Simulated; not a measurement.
Here is the system:

CsPbBr3:
```yaml
crystal:
  lattice:
    - [5.99878, 0.00000, 0.00000]
    - [0.00000, 5.99878, 0.00000]
    - [0.00000, 0.00000, 5.99878]
  atoms:
    - { symbol: Cs, position: [0.00000, 0.00000, 0.00000] }
    - { symbol: Pb, position: [0.50000, 0.50000, 0.50000] }
    - { symbol: Br, position: [0.50000, 0.50000, 0.00000] }
    - { symbol: Br, position: [0.00000, 0.50000, 0.50000] }
    - { symbol: Br, position: [0.50000, 0.00000, 0.50000] }
```

This is the PBE-relaxed structure.

Task: All from PBE (plane waves, PAW), unless another level is named. Predict the Bader charges.

Result: Cs +0.89, Pb +1.13, Br -0.67 e.

Space group Pm-3m (cubic perovskite). This is a known high-temperature phase of the composition, computed here at zero pressure and temperature. The PBE relaxation kept the symmetry of its start; of distortions, only those at the zone centre were tested, and one threefold polar mode there is slightly imaginary (about 9i cm⁻¹), so the cubic structure is held by symmetry. Spin–orbit coupling is left out wherever it is not named.

Potentials: the later of the program's two PAW sets.
